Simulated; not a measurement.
Input:

Li₃Sb:
```yaml
crystal:
  lattice:
    - [4.67884, 0.00000, 0.00000]
    - [-2.33942, 4.05200, 0.00000]
    - [0.00000, 0.00000, 8.32995]
  atoms:
    - { symbol: Li, position: [0.33333, 0.66667, 0.91230] }
    - { symbol: Li, position: [0.66667, 0.33333, 0.08770] }
    - { symbol: Li, position: [0.66667, 0.33333, 0.41230] }
    - { symbol: Li, position: [0.33333, 0.66667, 0.58770] }
    - { symbol: Li, position: [0.00000, 0.00000, 0.25000] }
    - { symbol: Li, position: [0.00000, 0.00000, 0.75000] }
    - { symbol: Sb, position: [0.66667, 0.33333, 0.75000] }
    - { symbol: Sb, position: [0.33333, 0.66667, 0.25000] }
```

This is the r²SCAN-relaxed structure. Cartesian axes are those of the cell as given.

All from plane-wave PAW r²SCAN, unless another level is named. Estimate the gap with spin–orbit coupling.

0.66 eV.

And the HSE06 gap on the r²SCAN cell?

0.95 eV.

And the hole effective mass, band 1 of 2 at the edge?

1.5 along x, 1.9 along z (mₑ).

Space group P6_3/mmc. The workflow started from a Materials Project entry (that database holds measured and hypothetical structures alike); the Crystallography Open Database files this formula in space group No. 194, but the cells were not matched. Its standing as an ambient phase is unchecked. Symmetry was held in the r²SCAN relaxation; its stability against distortions is not shown here. Spin–orbit coupling is left out wherever it is not named.

Potentials: the later of the program's two PAW sets.
